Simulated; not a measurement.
AgI:
```xyz
2
Lattice="0.0000 3.2878 3.2878 3.2878 0.0000 3.2878 3.2878 3.2878 0.0000" Properties=species:S:1:pos:R:3 pbc="T T T"
Ag     0.0000     0.0000     0.0000
I      1.6439     1.6439     1.6439
```

Relaxed with r²SCAN.

Give the Bader charges and basin volumes of the independent atoms, r²SCAN in a plane-wave PAW code.



| atom | Bader charge (e) | Bader volume (Å³) |
|---|---|---|
| Ag1 | +0.35 | 25.9 |
| I2 | -0.35 | 44.9 |

Space group F-43m (zinc blende). The r²SCAN relaxation kept the symmetry of its start. The run is not spin-polarised. Spin–orbit coupling is left out wherever it is not named.

Potentials: the earlier of the program's two PAW sets.
